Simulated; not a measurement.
Os:
```xyz
1
Lattice="0.0000 1.9012 1.9012 1.9012 0.0000 1.9012 1.9012 1.9012 0.0000" Properties=species:S:1:pos:R:3 pbc="T T T"
Os     0.0000     0.0000     0.0000
```

Relaxed with LDA. Special points in fractions of this cell's reciprocal vectors: Γ (0.000, 0.000, 0.000); X (0.500, 0.000, 0.500); U (0.625, 0.250, 0.625); K (0.375, 0.375, 0.750); L (0.500, 0.500, 0.500); W (0.500, 0.250, 0.750).

**Question.** List the band energies nearest the Fermi level at these points for the unnamed program at the LDA level (PAW).

**Answer.** In eV from the Fermi level; up to four levels below and three above (degenerate sets whole; at L those above are left out), none deeper than 8.9 eV; … stands for higher levels left out; points with the same levels are listed once.

```json
[
 {"k": "Γ", "below": "-3.05 -3.05 -3.05", "above": "0.11 0.11 …"},
 {"k": "X", "below": "-7.75 -7.03", "above": "2.49 2.58 …"},
 {"k": "U", "below": "-6.65 -5.50 -2.00", "above": "0.37 2.24 …"},
 {"k": "L", "below": "-7.84 -3.22 -3.22 -0.11", "above": "…"},
 {"k": "W", "below": "-5.89 -4.21 -4.21 -0.81", "above": "3.33 …"}
]
```

Space group Fm-3m (fcc (Cu type)). The workflow started from an entry of the Crystallography Open Database (COD), which files this formula under 2 space groups. It is not the phase usual at ambient conditions (space group No. 194). Symmetry was held in the LDA relaxation; its stability against distortions is not shown here. No spin polarisation was allowed. Scalar-relativistic: spin–orbit coupling is off unless named, which matters more the heavier the elements.

Potentials: the earlier of the program's two PAW sets. The files were generated under PBE; for other functionals the program regenerates the frozen cores, and for LDA and PBEsol the local potential too.
